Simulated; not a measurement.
Polymorphs of Si3N4, each relaxed with PBEsol (plane waves, PAW):

A: I-43d
a = b = c = 6.455 Å, α = β = γ = 90.00°

```
atom  site  symmetry       x       y       z
----  ----  --------  ------  ------  ------
N      16c       .3.  0.0307  0.0307  0.0307
Si     12b      -4..  0.1250  0.5000  0.2500
```

B: Fd-3m
a = 7.743 Å, b = 7.743 Å, c = 7.743 Å, α = 90.00°, β = 90.00°, γ = 90.00°

```json
[
 {"atom": "Si", "site": "16c", "symmetry": ".-3m", "x": "0.1250", "y": "0.1250", "z": "0.1250"},
 {"atom": "Si", "site": "8b", "symmetry": "-43m", "x": "0.5000", "y": "0.5000", "z": "0.5000"},
 {"atom": "N", "site": "32e", "symmetry": ".3m", "x": "0.3675", "y": "0.3675", "z": "0.3675"}
]
```

C: P6_3/m
a = b = 7.625 Å, c = 2.910 Å, α = β = 90.00°, γ = 120.00°

```csv
atom,site,symmetry,x,y,z
Si,6h,m..,0.4064,0.2324,0.2500
N,2d,-6..,0.6667,0.3333,0.2500
N,6h,m..,0.0296,0.3300,0.2500
```

Problem. Rank these by energy per atom at 0 K (lowest first), as PBEsol gives it.

Solution. C (+0 meV/atom), B (+78 meV/atom), A (+84 meV/atom)

Problem. Give each one's gap.

Solution. A 3.95 eV; B 3.29 eV; C 4.19 eV.

Not the usual ambient phase: A and B (B is the spinel, made at high pressure). All cells were relaxed under the symmetry of their starts (and spin orders); stability against distortions was not tested throughout.

Energies hold the estimated change up to a 700 eV cutoff; steps of a few meV lie near the error of the meshes.

Potentials: the earlier of the program's two PAW sets. The files were generated under PBE; for other functionals the program regenerates the frozen cores, and for LDA and PBEsol the local potential too.
